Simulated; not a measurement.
## Fields on a plane of MgS (rock salt)

```xyz
2
Lattice="0.0000 2.5646 2.5646 2.5646 0.0000 2.5646 2.5646 2.5646 0.0000" Properties=species:S:1:pos:R:3 pbc="T T T"
Mg     2.5646     2.5646     2.5646
S      0.0000     0.0000     0.0000
```

The slice is a {110} plane (indices of the conventional cell) through the point (0.500, 0.500, 0.500) (fractional), spanned by u = [100] and v = [1 -1 -1] in vectors of this cell: u (3.63 Å) and v (5.13 Å, at 90° to u). It covers one period; positions are fractions (u, v).

Atoms on it: Mg at (0.00, 0.00); S at (0.00, 0.50).

Computed with LDA (plane waves to 420 eV, PAW, scalar-relativistic). k mesh 11×11×11. Inside the PAW spheres the values are not all-electron values, and peaks at nuclei hang on which shells count as valence. MgS was relaxed with its symmetry unable to fall. The relaxation of MgS began in Pnma and ended in this group.

```
|xxx=.   .....   .=xx|
|xx=-             -=x|
|==-.             .-=|
|..                 .|
|                    |
|:---:.         .:---|
|%%#*+-.       .-+*#%|
|@@@%#+-.     .-+#%@@|
|@@@@%#+:.   .:+#%@@@|
|@@@@@%#=:   :=#%@@@@|
|%%@@@@%*-. .-*%@@@@%|
|xx#@@@%*-. .-*%@@@#x|
|xxx%@@@#=...=#@@@%xx|
|xxx%@@@#=...=#@@@%xx|
|xxx%@@@#=...=#@@@%xx|
|xx#@@@%*-. .-*%@@@#x|
|%%@@@@%*-. .-*%@@@@%|
|@@@@@%#=:   :=#%@@@@|
|@@@@%#+:.   .:+#%@@@|
|@@@%#+-.     .-+#%@@|
|%%#*+-.       .-+*#%|
|:---:.         .:---|
|                    |
|..                 .|
|==-.             .-=|
|xx=-             -=x|
|xxx=.   .....   .=xx|
|xxx=.   .....   .=xx|
```
Scale: ten equal steps from 0.03 (start of ' ') to 0.88 (end of '@'), in the order ' .:-=+*#%@'. Values: electron localisation function (ELF). The map has 20 points along u (one character each, u = 0 at the left) and 28 along v (v = 0 in the bottom row). Points within 0.5 Å of a nucleus are blanked (x), as the pseudised field means little there.

```
|@@@@%%##++======================++##%%@@|
|@@%%##**++======================++**##%%|
|####**++==========================++**##|
|++++++============------============++++|
|++++==========--------------==========++|
|++++==========--------------==========++|
|++++++++========----------========++++++|
|++++++++++======----------======++++++++|
|******++++++======------======++++++****|
|********++++++======--======++++++******|
|**********++++==============++++********|
|************++++==========++++**********|
|++**********++++==========++++**********|
|  ++********++++==========++++********++|
|++**********++++==========++++**********|
|************++++==========++++**********|
|**********++++==============++++********|
|********++++++======--======++++++******|
|******++++++======------======++++++****|
|++++++++++======----------======++++++++|
|++++++++========----------========++++++|
|++++==========--------------==========++|
|++++==========--------------==========++|
|++++++============------============++++|
|####**++==========================++**##|
|@@%%##**++======================++**##%%|
|@@@@%%##++======================++##%%@@|
|@@@@@@##++======================++##@@@@|
```
Scale: ten equal steps from -3.00 (start of ' ') to 1.50 (end of '@'), in the order ' .:-=+*#%@'. Values: log₁₀ of the valence density in e/Å³. The map has 20 points along u (two characters each, u = 0 at the left) and 28 along v (v = 0 in the bottom row). The scale is logarithmic, as a density can span decades between atoms and voids; values under 0.001 e/Å³ are set to 0.001.
